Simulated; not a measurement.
Data:

AlN:
```cif
data_AlN
_chemical_formula_sum 'Al1 N1'
_space_group_name_H-M_alt 'P 1'
_space_group_IT_number 1
_cell_length_a 2.87834
_cell_length_b 2.87834
_cell_length_c 2.87834
_cell_angle_alpha 60.000
_cell_angle_beta 60.000
_cell_angle_gamma 60.000
loop_
_space_group_symop_operation_xyz
  'x, y, z'
loop_
_atom_site_label
_atom_site_type_symbol
_atom_site_fract_x
_atom_site_fract_y
_atom_site_fract_z
_atom_site_occupancy
Al1 Al 0.00000 0.00000 0.00000 1
N1 N 0.50000 0.50000 0.50000 1
```

This is the PBE-relaxed structure.

Problem. All from plane-wave PAW PBE, unless another level is named. Give the smallest direct gap on the standard path.

Solution. 5.38 eV.

Problem. What about the hole effective mass, band 3 of 3 at the edge?

Solution. 0.32 along [100], 0.25 along [110], 0.23 along [111] (mₑ).

Problem. And the electron effective mass?

Solution. 0.33, 0.33, 0.58 mₑ (principal values).

Problem. Next, the hole effective mass, band 2 of 3 at the edge?

Solution. 0.93 along [100], 0.93 along [110], 2.2 along [111] (mₑ).

Space group Fm-3m (rock salt). This is a known high-pressure phase of the composition, computed here at zero pressure and temperature. Symmetry was held in the PBE relaxation; whether a distortion lowers the energy is not shown. The volume moved by -32 % from the start of the relaxation.

Potentials: the later of the program's two PAW sets.
